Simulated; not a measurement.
Given:

Cr:
```cif
data_Cr2
_chemical_formula_sum 'Cr2'
_space_group_name_H-M_alt 'P 1'
_space_group_IT_number 1
_cell_length_a 2.86579
_cell_length_b 2.86579
_cell_length_c 2.86579
_cell_angle_alpha 90.000
_cell_angle_beta 90.000
_cell_angle_gamma 90.000
loop_
_space_group_symop_operation_xyz
  'x, y, z'
loop_
_atom_site_label
_atom_site_type_symbol
_atom_site_fract_x
_atom_site_fract_y
_atom_site_fract_z
_atom_site_occupancy
Cr1 Cr 0.00000 0.00000 0.00000 1
Cr2 Cr 0.50000 0.50000 0.50000 1
```
The run is spin-polarised.

This is the PBE-relaxed structure.

**Question.** All from the unnamed program at the PBE level (PAW), unless another level is named. Give the magnetic order.

**Answer.** antiferromagnetic.

Space group Im-3m (bcc (W type)). Symmetry was held in the PBE relaxation, as lowered by the spin order. Spin order of the final state: antiferromagnetic, chosen from 4 collinear starts compared on coarse meshes (ties went to the first, and starts can fall back to one state), not a proven ground state. Textbook magnetic order: a spin-density-wave antiferromagnet.

Potentials: the later of the program's two PAW sets.
